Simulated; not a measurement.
LiF:
```xyz
2
Lattice="0.0000 2.0054 2.0054 2.0054 0.0000 2.0054 2.0054 2.0054 0.0000" Properties=species:S:1:pos:R:3 pbc="T T T"
Li     0.0000     0.0000     0.0000
F      2.0054     2.0054     2.0054
```

Relaxed with HSE06. Special points in fractions of this cell's reciprocal vectors: Γ (0.000, 0.000, 0.000); X (0.500, 0.000, 0.500); U (0.625, 0.250, 0.625); K (0.375, 0.375, 0.750); L (0.500, 0.500, 0.500); W (0.500, 0.250, 0.750).

Task: List the band energies nearest the valence-band maximum at these points for plane-wave PAW HSE06.

Result: In eV from the valence-band maximum; the three upper valence levels and, except at W, the lowest level above the gap; … stands for higher levels left out; points with the same levels are listed once.

```csv
k,below,above
Γ,0.00 0.00 0.00,11.52 …
X,-3.18 -1.07 -1.07,17.55 …
U,-2.64 -1.67 -0.79,17.03 …
L,-2.69 -0.25 -0.25,13.21 …
W,-2.20 -2.20 -0.86,…
```

Space group Fm-3m (rock salt). The HSE06 relaxation kept the symmetry of its start. The hybrid was solved on a 9×9×9 mesh, the path and, where they were found, the r²SCAN edge points; its band edges are the extreme levels among these.

Potentials: the later of the program's two PAW sets.
